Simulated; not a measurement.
BaLiF$_{3}$ (cubic perovskite, Pm-3m) at seven volumes, DFT-PBE with PAW potentials, scaled uniformly. One row is withheld.

```csv
V (Å³/atom),P (GPa),gap on the k-mesh (eV)
11.961,7.99,6.82
12.355,?,?
12.750,2.23,6.72
13.144,0.00,6.67
13.538,-1.88,6.62
13.932,-3.46,6.56
14.327,-4.80,6.50
```

Fit the shown pressures and predict the withheld one.

P = (3/2)B₀(x^(7/2) − x^(5/2))[1 + (3/4)(B′ − 4)(x − 1)] with x = (V₀/V)^(2/3). Least squares on the six rows gives V₀ = 13.144 Å³/atom, B₀ = 68.0 GPa, B′ = 4.64. At V = 12.355, x = 1.0421 and P = 4.86 GPa. The run itself gave 4.86 GPa.

Do the same for the gap.

A parabola in y = ln(V/V₀) gives E_g = 6.67 + (-1.8)y + (-2)y² eV; at y = -0.0619 that is 6.77 eV. The run gave 6.77 eV.

The first step of the workflow began from a Materials Project structure, measured or hypothetical; the Crystallography Open Database copy checked does not list it. Its standing as an ambient phase is unchecked. The cell was relaxed with PBE under the symmetry of its start; its stability against distortions is not shown here. Spin–orbit coupling is left out wherever it is not named.

Potentials: the later of the program's two PAW sets.
